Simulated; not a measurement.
Sc2CS2:
```yaml
crystal:
  lattice:
    - [3.51037, 0.00000, 0.00000]
    - [-1.75518, 3.04007, 0.00000]
    - [0.00000, 0.00000, 37.00000]
  atoms:
    - { symbol: S, position: [0.33333, 0.66667, 0.42448] }
    - { symbol: Sc, position: [0.66667, 0.33333, 0.46356] }
    - { symbol: C, position: [0.00000, 0.00000, 0.50000] }
    - { symbol: Sc, position: [0.33333, 0.66667, 0.53644] }
    - { symbol: S, position: [0.66667, 0.33333, 0.57552] }
```
Free-standing layer in the xy plane with vacuum along z and no interaction between images.

Relaxed with PBE.

Question: Tabulate the total density of states from PBE in a plane-wave PAW code.

Answer: States/eV per cell of 5 atoms, means over 0.25 eV bins, energy of the bin centre from the Fermi level.

```csv
E (eV),total
-7.85,0.00
-7.60,0.00
-7.35,0.00
-7.10,0.00
-6.85,0.00
-6.60,0.00
-6.35,0.00
-6.10,0.00
-5.85,0.00
-5.60,0.00
-5.35,0.00
-5.10,0.00
-4.85,0.00
-4.60,0.00
-4.35,0.00
-4.10,0.00
-3.85,0.00
-3.60,0.01
-3.35,1.04
-3.10,1.51
-2.85,3.14
-2.60,4.89
-2.35,2.96
-2.10,7.97
-1.85,2.77
-1.60,3.24
-1.35,5.28
-1.10,6.09
-0.85,7.49
-0.60,7.93
-0.35,6.00
-0.10,4.04
0.15,3.05
0.40,1.63
0.65,1.50
0.90,1.13
1.15,0.33
1.40,0.00
1.65,0.00
1.90,0.51
2.15,1.05
2.40,1.21
2.65,1.42
2.90,1.81
3.15,2.07
3.40,1.94
3.65,2.10
3.90,4.76
4.15,5.73
4.40,5.55
4.65,7.14
```

Space group P-3m1 (M2XT2 MXene (fcc sites)-type). The layer was typed in or built on a layer type; whether it exists free-standing was not checked. Symmetry was held in the PBE relaxation; its stability against distortions is not shown here. The run is not spin-polarised.

Potentials: the later of the program's two PAW sets.
